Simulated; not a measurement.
Here is the system:

MoSe$_{2}$:
```cif
data_MoSe2
_chemical_formula_sum 'Mo1 Se2'
_space_group_name_H-M_alt 'P 1'
_space_group_IT_number 1
_cell_length_a 4.32096
_cell_length_b 4.32096
_cell_length_c 4.32096
_cell_angle_alpha 60.000
_cell_angle_beta 60.000
_cell_angle_gamma 60.000
loop_
_space_group_symop_operation_xyz
  'x, y, z'
loop_
_atom_site_label
_atom_site_type_symbol
_atom_site_fract_x
_atom_site_fract_y
_atom_site_fract_z
_atom_site_occupancy
Mo1 Mo 0.00000 0.00000 0.00000 1
Se1 Se 0.25000 0.25000 0.25000 1
Se2 Se 0.75000 0.75000 0.75000 1
```

This is the PBEsol-relaxed structure.

Problem. All from the unnamed program at the PBEsol level (PAW), unless another level is named. Estimate the Young's modulus.

Solution. 57.6 GPa.

Problem. And the elastic constants (relaxed ions, GPa)?

Solution. C11 = 170, C12 = 107, C44 = 14.9.

Space group Fm-3m (fluorite or antifluorite type). The cell is a constructed one: a structure type filled with these elements; neither database checked (COD, Materials Project) lists it. It is not the phase usual at ambient conditions (space group No. 194). The PBEsol relaxation kept the symmetry of its start; of distortions, only those at the zone centre were tested. The run is not spin-polarised. As this level gives no gap, shear constants depend on the k-mesh and smearing (Fermi–Dirac, 0.1 eV here). On the denser mesh and wider smearing of the elastic run this cell carries a stress of 0.3 GPa.

Potentials: the earlier of the program's two PAW sets. The files were generated under PBE; for other functionals the program regenerates the frozen cores, and for LDA and PBEsol the local potential too.
